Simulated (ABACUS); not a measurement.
Band structure of GaSb (F-43m, 2 atoms in the cell; from Materials Project mp-1156).

```
CELL_PARAMETERS angstrom
      0.00000     3.06860     3.06860
      3.06860     0.00000     3.06860
      3.06860     3.06860     0.00000
ATOMIC_POSITIONS crystal
  Ga 0.00000 0.00000 0.00000
  Sb 0.75000 0.75000 0.75000
```

All values come from this method and carry its errors: LDA (PW92), PseudoDojo 0.4 standard norm-conserving LDA (tails mended) pseudopotentials (plane waves; ABACUS).

Settings: KPT = Gamma 12 12 12 0 0 0; basis_type = pw; dft_functional = PWLDA; ecutwfc = 84 Ry; smearing_method = mp; smearing_sigma = 0.00734986 Ry; potentials = PseudoDojo 0.4 standard norm-conserving LDA (tails mended); symmetry = 1; symmetry_prec = 1e-05; nbands = 20; ks_solver = dav_subspace; scf_nmax = 100; scf_thr = 1.0e-09 Ry; mixing_type = broyden.

Spin-orbit coupling is left out, which matters for bands and gaps with elements this heavy. The structure comes from a collection of computed structures, made at another level of theory; the collection holds predicted forms beside known ones.

Points are given in units of this cell's reciprocal vectors. Levels in eV from the Fermi level, bands 11 to 18:
```csv
point,11,12,13,14,15,16,17,18
Γ (0 0 0),-11.46,-0.23,0.01,0.01,0.01,2.80,2.80,2.80
X (0.5 0 0.5),-9.07,-6.79,-2.52,-2.52,0.87,1.21,8.60,8.60
W (0.5 0.25 0.75),-9.03,-6.66,-3.29,-3.07,3.60,4.28,4.35,4.76
K (0.375 0.375 0.75),-9.14,-6.61,-3.55,-2.14,1.36,3.82,6.51,6.79
L (0.5 0.5 0.5),-9.87,-6.34,-1.12,-1.12,0.28,3.77,3.77,6.40
U (0.625 0.25 0.625),-9.14,-6.61,-3.55,-2.14,1.36,3.82,6.51,6.79
```

No band crosses the Fermi level by more than 0.03 eV along this path.

“Tails mended”: in these copies of the files the far tail of each local potential was reset to the Coulomb form.
